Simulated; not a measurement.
Problem. Name crystals whose computed values (plane-wave PAW PBEsol) fall in these windows: B₀ by P(V) fit (GPa) 210 to 270; G_Hill (GPa) 130 to 160.

Solution. 

```tsv
crystal	B₀ by P(V) fit (GPa)	G_Hill (GPa)
ZrC, NiAs type	234	143
PW, Pnma (P on 4c, W on 4c)	234	130
Mn3ZnN, anti-perovskite	240	138
AlOs, CsCl type	251	131
ZrN, NiAs type	264	160
```
Others may fit too.

Spin orders computed, not proven ground states: Mn3ZnN, anti-perovskite ferromagnetic. Not the usual ambient phase: ZrC, NiAs type; ZrN, NiAs type. Standing as an ambient phase not checked: PW, Pnma (P on 4c, W on 4c); Mn3ZnN, anti-perovskite; AlOs, CsCl type. All cells were relaxed under the symmetry of their starts (and spin orders); stability against distortions was not tested throughout. Rows with no word on spin ran without spin polarisation. Spin–orbit coupling is left out wherever it is not named.

Potentials: the later of the program's two PAW sets.
